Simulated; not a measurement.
Bi as a free-standing sheet: computed properties

Bi:
```yaml
crystal:
  lattice:
    - [6.64221, 0.00000, 0.00000]
    - [0.00000, 6.64221, 0.00000]
    - [0.00000, 0.00000, 34.00000]
  atoms:
    - { symbol: Bi, position: [0.00000, 0.00000, 0.50000] }
    - { symbol: Bi, position: [0.50000, 0.50000, 0.50000] }
    - { symbol: Bi, position: [0.15917, 0.65917, 0.55430] }
    - { symbol: Bi, position: [0.84083, 0.34083, 0.55430] }
    - { symbol: Bi, position: [0.34083, 0.15917, 0.44570] }
    - { symbol: Bi, position: [0.65917, 0.84083, 0.44570] }
```
The layer is periodic in x and y and isolated along z.

Method: plane-wave PAW PBE. Lattice and atoms are relaxed at this level; other levels are named.

Structure:

- In-plane lattice: a = 6.642 Å
- Distance between the outermost nuclei: 3.69 Å

Electronic structure:

Electronic character: metallic
Work function: 3.70 eV
Gap with spin–orbit coupling: none

Space group P-42_1m. The layer was typed in or built on a layer type; whether it exists free-standing was not checked. The cell was relaxed with PBE under the symmetry of its start; whether a distortion lowers the energy is not shown. Spin–orbit coupling is left out wherever it is not named.

Potentials: the later of the program's two PAW sets.
